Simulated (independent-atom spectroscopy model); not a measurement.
**Photoelectron survey of CePd₃**

Material: CePd₃, density 10.759 g/cm³ (from a DFT-relaxed cell). Peak areas are calculated for a homogeneous solid (computed cross sections, dipole angular factors, TPP-2M paths, tabulated binding energies of the elements, no chemical shifts). The TPP-2M gap parameter is set to 0, which shortens the paths if the solid is an insulator. At this photon energy non-dipole terms are ignored and TPP-2M is extrapolated. Listed are full shells bound by more than 14 eV, with kinetic energy above 150 eV and area above 1 % of the strongest (a doublet is listed only if both partners pass the cuts on binding and kinetic energy, and then whole if its stronger partner passes 1 %); Auger lines and the 2s levels of N, O and F are left out, and shallow levels are bands in real solids.

Input settings:

```yaml
task: "xps"
elements: ["Ce", "Pd"]
counts: [1, 3]
density: 10.759   # g/cm^3
photon_energy: 9251.7   # eV
source_analyser_angle: 90   # deg
valence_electrons: 39
tpp_gap_parameter: 0.0   # eV
```

Conditions: photon energy 9251.7 eV, 90° between source and analyser.

```csv
binding energy (eV),assignment,relative intensity
50.9,Pd 4p3/2,3.4
55.7,Pd 4p1/2,2.0
87.1,Pd 4s,4.3
109.0,Ce 4d,2.0
206.5,Ce 4p3/2,4.3
223.2,Ce 4p1/2,2.5
291.0,Ce 4s,3.5
335.2,Pd 3d5/2,3.3
340.5,Pd 3d3/2,2.4
532.3,Pd 3p3/2,20.8
559.9,Pd 3p1/2,11.8
671.6,Pd 3s,21.9
883.8,Ce 3d5/2,5.6
902.4,Ce 3d3/2,4.2
1187.0,Ce 3p3/2,18.5
1274.0,Ce 3p1/2,10.6
1436.0,Ce 3s,13.0
3173.0,Pd 2p3/2,100.0
3330.0,Pd 2p1/2,56.2
3604.0,Pd 2s,81.4
5723.0,Ce 2p3/2,59.0
6164.0,Ce 2p1/2,31.1
6548.0,Ce 2s,24.3
```
